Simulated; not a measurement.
Q: YIn (CsCl type, Pm-3m) is relaxed with the unnamed program at the PBEsol level (PAW). What lattice parameters of the conventional cell result?

A: a = 3.707 Å.

The workflow started from an entry of the Crystallography Open Database (COD). Whether it is the stable phase at ambient conditions was not checked. The PBEsol relaxation kept the symmetry of its start; of distortions, only those at the zone centre were tested. The run is not spin-polarised.

Potentials: the later of the program's two PAW sets.
